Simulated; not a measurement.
ScRu (CsCl type, Pm-3m) at seven volumes, PBEsol in a plane-wave PAW code, scaled uniformly. One row is withheld.

```tsv
V (Å³/atom)	P (GPa)
14.448	?
14.925	10.92
15.401	5.04
15.877	0.00
16.354	-4.32
16.830	-8.03
17.306	-11.21
```

Fit the shown pressures and predict the withheld one.

P = (3/2)B₀(x^(7/2) − x^(5/2))[1 + (3/4)(B′ − 4)(x − 1)] with x = (V₀/V)^(2/3). Least squares on the six rows gives V₀ = 15.877 Å³/atom, B₀ = 155 GPa, B′ = 4.13. At V = 14.448, x = 1.0649 and P = 17.77 GPa. The run itself gave 17.78 GPa.

The workflow started from an entry of the Crystallography Open Database (COD). Whether it is the stable phase at ambient conditions was not checked. The cell was relaxed with PBEsol under the symmetry of its start; of distortions, only those at the zone centre were tested. The run is not spin-polarised.

Potentials: the later of the program's two PAW sets.
